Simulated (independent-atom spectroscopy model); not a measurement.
# X-ray fluorescence of Cs₂CuF₆

Material: Cs₂CuF₆, density 4.216 g/cm³ (from a cell in the Crystallography Open Database). Calculated with the Sherman equation for a thick sample under monochromatic light: primary fluorescence only, ideal detector. Only a fixed set of main lines is modelled (Kα, Kβ; from Sc Lℓ, Lη, Lα, Lβ1-4,6,15, Lγ1-3; from Gd Mα and Mβ, which are rough), and Siegbahn partners within 80 eV are merged at their weighted mean. Lines under 1 keV or 0.3 % are left out.

Conditions: 17.479 keV photons, incidence 45°, take-off 45° from the surface.

```
energy (keV)  assignment  relative intensity  depth (μm)
       3.795       Cs Lℓ                0.68         4.2
       4.142       Cs Lη                0.36         5.1
       4.285    Cs Lα1,2                23.6         5.5
       4.620      Cs Lβ1                16.4         6.6
       4.690    Cs Lβ3,4                10.3         6.8
       4.935   Cs Lβ2,15                 5.0         7.6
       5.281      Cs Lγ1                 1.5         4.0
       5.549    Cs Lγ2,3                 1.2         3.4
       8.041    Cu Kα1,2               100.0         7.2
       8.905    Cu Kβ1,3                16.8         9.0
```

The depth is the 1/e sampling depth of each line in this geometry.

Problem. How do the shares of the listed intensity compare with the atomic fractions?

Solution. Cu: 66.4 % of the intensity, 11.1 % of the atoms; Cs: 33.6 % of the intensity, 22.2 % of the atoms. Excitation, fluorescence yield and absorption in the matrix differ from line to line. No peak is listed for F (not excited, outside the range or under the cut).
